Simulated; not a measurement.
The relaxed structure here is a generated cell of GaP: the first start was made by a random draw of sites in a space group, and the end was not matched to a known phase here, so it may be hypothetical. Known forms of GaP include space group No. 216.

A relaxed structure of GaP. Space group P6/mmm (No. 191). The numbers are results of PBE (plane waves to 420 eV, PAW, scalar-relativistic), not measurements.

```cif
data_Ga4P4
_chemical_formula_sum 'Ga4 P4'
_space_group_name_H-M_alt 'P 1'
_space_group_IT_number 1
_cell_length_a 4.50345
_cell_length_b 4.50345
_cell_length_c 8.11938
_cell_angle_alpha 90.000
_cell_angle_beta 90.000
_cell_angle_gamma 120.000
loop_
_space_group_symop_operation_xyz
  'x, y, z'
loop_
_atom_site_label
_atom_site_type_symbol
_atom_site_fract_x
_atom_site_fract_y
_atom_site_fract_z
_atom_site_occupancy
Ga1 Ga 0.33333 0.66667 0.81893 1
Ga2 Ga 0.33333 0.66667 0.18107 1
Ga3 Ga 0.66667 0.33333 0.18107 1
Ga4 Ga 0.66667 0.33333 0.81893 1
P1 P 0.33333 0.66667 0.50000 1
P2 P 0.66667 0.33333 0.50000 1
P3 P 0.00000 0.00000 0.00000 1
P4 P 0.00000 0.00000 0.50000 1
```

```json
{
 "volume_per_atom": "17.83 Å³",
 "density": "4.69 g/cm³",
 "band_gap": "no gap (metallic)",
 "Density of states at the Fermi level": "about 0.54 states/eV/atom (0.05 eV Fermi–Dirac broadening, 12×12×6 k-mesh)",
 "shortest_distances": "Ga–P 2.59 Å; Ga–Ga 2.60 Å; P–P 2.60 Å",
 "k-mesh": "12×12×6"
}
```

Band energies at high-symmetry points (eV from the Fermi level; labels of this space group; no spin-orbit coupling), from −5 eV up to 2.1 eV:

| point | energies |
|---|---|
| Γ | -4.58 -4.58 -4.29 -4.29 -3.82 -2.00 -2.00 -1.82 -0.83 -0.75 -0.31 -0.31 -0.01 0.73 0.73 |
| M | -4.57 -3.59 -2.29 -1.66 -1.20 -1.18 -0.90 0.33 0.69 0.97 1.46 1.90 1.96 |
| K | -4.18 -2.48 -2.48 -2.40 -1.04 -1.04 -0.90 -0.31 -0.31 -0.16 1.90 1.90 |
| A | -4.56 -4.56 -4.28 -4.28 -3.75 -2.16 -2.04 -2.04 -0.70 -0.70 0.00 0.49 0.79 1.45 1.45 1.74 |
| L | -4.79 -4.50 -3.77 -2.61 -0.84 -0.56 -0.22 0.36 0.42 1.67 1.90 1.99 2.06 |
| H | -4.77 -4.77 -3.81 -3.81 -3.55 -2.55 -2.37 -2.37 -2.30 0.81 1.09 1.09 |

No spin polarisation in the result.

The run could not lose the symmetry of its start: the end is stationary, and may be a saddle point rather than a minimum.
